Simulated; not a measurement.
Ga:
```cif
data_Ga4
_chemical_formula_sum 'Ga4'
_space_group_name_H-M_alt 'P 1'
_space_group_IT_number 1
_cell_length_a 4.39239
_cell_length_b 4.39239
_cell_length_c 4.50354
_cell_angle_alpha 90.000
_cell_angle_beta 90.000
_cell_angle_gamma 61.805
loop_
_space_group_symop_operation_xyz
  'x, y, z'
loop_
_atom_site_label
_atom_site_type_symbol
_atom_site_fract_x
_atom_site_fract_y
_atom_site_fract_z
_atom_site_occupancy
Ga1 Ga 0.99130 0.33385 0.25000 1
Ga2 Ga 0.00870 0.66615 0.75000 1
Ga3 Ga 0.33385 0.99130 0.75000 1
Ga4 Ga 0.66615 0.00870 0.25000 1
```

Relaxed with LDA.

Task: Decompose the optical modes at the zone centre into irreducible representations, and say which are infrared and Raman allowed.

Result: Point group mmm: Γ_opt = 2Ag + Au + 2B1g + B2g + B2u + B3g + B3u. Infrared: B2u, B3u. Raman: Ag, B1g, B2g, B3g.

Task: Assign frequencies (DFPT, LDA (plane waves, PAW)).

Result: B1g 68, Au 74, Ag 91, B2g 92, B1g 163, B3g 188, B3u 197, B2u 221, Ag 249 cm⁻¹.

Subscripts of B labels follow the axes of the standard setting.

Space group Cmcm. The first step of the workflow began from a Materials Project structure, measured or hypothetical; the Crystallography Open Database files this formula in space group No. 63, but the cells were not matched. It is not the phase usual at ambient conditions (space group No. 64). Symmetry was held in the LDA relaxation; whether a distortion lowers the energy is not shown. As this level gives no gap, phonon frequencies hold no LO–TO term and depend on the k-mesh and smearing (Fermi–Dirac, 0.1 eV here).

Potentials: the earlier of the program's two PAW sets. The files were generated under PBE; for other functionals the program regenerates the frozen cores, and for LDA and PBEsol the local potential too.
